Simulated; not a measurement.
LiNbO3:
```cif
data_Li6Nb6O18
_chemical_formula_sum 'Li6 Nb6 O18'
_space_group_name_H-M_alt 'R3c :H'
_space_group_IT_number 161
_space_group_name_Hall 'R 3 -2"c'
_cell_length_a 5.18948
_cell_length_b 5.18948
_cell_length_c 14.01531
_cell_angle_alpha 90.000
_cell_angle_beta 90.000
_cell_angle_gamma 120.000
loop_
_atom_site_label
_atom_site_type_symbol
_atom_site_symmetry_multiplicity
_atom_site_Wyckoff_symbol
_atom_site_fract_x
_atom_site_fract_y
_atom_site_fract_z
_atom_site_occupancy
Li1 Li 6 a 0.00000 0.00000 0.20684 1
Nb1 Nb 6 a 0.00000 0.00000 0.48807 1
O1 O 18 b 0.00880 0.38062 0.25862 1
```
(The calculation used a cell of 10 atoms; values per cell refer to that cell.)

Relaxed at zero pressure with PBE (plane waves, PAW).

### Question
The volume is lowered by 9 % and shape and atoms relax at that volume. What pressure results, and how do the axes share the change?

### Answer
12.4 GPa; a -3.3 %, b -3.3 %, c -2.7 %; the energy rises by 35 meV/atom.

### Question
The gap sampled on the k-mesh is 3.56 eV before. And after?

### Answer
3.63 eV.

### Question
Give the new structure.

### Answer

Space group R3c, hexagonal axes (No. 161); a = b = 5.019 Å, c = 13.633 Å, α = β = 90.00°, γ = 120.00°

| atom | site | symmetry | x | y | z |
|---|---|---|---|---|---|
| Li | 6a | 3. | 0.0000 | 0.0000 | 0.2045 |
| Nb | 6a | 3. | 0.0000 | 0.0000 | 0.4889 |
| O | 18b | 1 | 0.0147 | 0.3673 | 0.2591 |

The phase is kept; no other phase was compared at this pressure.

The cell was relaxed with PBE under the symmetry of its start. The run is not spin-polarised. Scalar-relativistic: spin–orbit coupling is off unless named, which matters more the heavier the elements.

Potentials: the later of the program's two PAW sets.
